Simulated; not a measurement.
Input:

PbS:
```xyz
4
Lattice="4.2253 0.0000 0.0000 0.0000 5.9714 0.0000 0.0000 0.0000 4.2253" Properties=species:S:1:pos:R:3 pbc="T T T"
Pb     2.1126     2.9857     1.0560
Pb     0.0000     0.0000     3.1693
S      0.0000     2.9857     3.1693
S      2.1126     0.0000     1.0560
```

This is the r²SCAN-relaxed structure.

Question: All from plane-wave PAW r²SCAN, unless another level is named. Give the Bader charges.

Answer: Pb +1.06, S -1.06 e.

Space group Fm-3m (rock salt). The r²SCAN relaxation kept the symmetry of its start. Scalar-relativistic: spin–orbit coupling is off unless named, which matters more the heavier the elements.

Potentials: the later of the program's two PAW sets.
